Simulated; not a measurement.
LaN (rock salt)

Space group Fm-3m (No. 225); a = b = c = 5.310 Å, α = β = γ = 90.00°

| atom | site | symmetry | x | y | z |
|---|---|---|---|---|---|
| La | 4b | m-3m | 0.5000 | 0.5000 | 0.5000 |
| N | 4a | m-3m | 0.0000 | 0.0000 | 0.0000 |
(The calculation used a cell of 2 atoms; values per cell refer to that cell.)

Two coordinates are scanned: the volume, and the ratio of the stretch along z (the conventional c axis) to the stretch across it. Atoms keep their fractional coordinates.

Method: PBE (plane waves to 420 eV, PAW, scalar-relativistic). k mesh 15×15×15 (Γ-centred), Fermi-Dirac smearing 0.05 eV. The energy includes the smearing's −TS. With partly filled bands, the response to shear is sensitive to the k mesh, so small differences along c/a are uncertain. At this level the bands of LaN touch or barely overlap. LaN is run without spin polarisation. LaN was relaxed with its symmetry unable to fall. The relaxation of LaN began in P3_121 and ended in this group. ΔE is measured from the relaxed starting cell.

What ΔE (meV/atom) does the calculation give at all points of the grid V/V₀ = 0.920, 0.947, 0.973, 1.000, 1.027, 1.053, 1.080 by (c/a)/(c/a)₀ = 0.880, 0.920, 0.960, 1.000, 1.040, 1.080, 1.120?

ΔE (meV/atom), with V/V₀ across and (c/a)/(c/a)₀ down:

| (c/a)/(c/a)₀ \ V/V₀ | 0.920 | 0.947 | 0.973 | 1.000 | 1.027 | 1.053 | 1.080 |
|---|---|---|---|---|---|---|---|
| 0.880 | 163 | 125 | 99 | 85 | 81 | 85 | 97 |
| 0.920 | 97 | 64 | 44 | 35 | 36 | 46 | 63 |
| 0.960 | 62 | 32 | 14 | 8 | 12 | 25 | 45 |
| 1.000 | 52 | 22 | 5 | 0 | 5 | 19 | 40 |
| 1.040 | 62 | 31 | 13 | 7 | 11 | 24 | 44 |
| 1.080 | 90 | 57 | 37 | 27 | 29 | 39 | 57 |
| 1.120 | 136 | 97 | 72 | 59 | 56 | 61 | 75 |

(Under strain, the slope of the energy per volume gives the stress and its curvature an elastic modulus.)
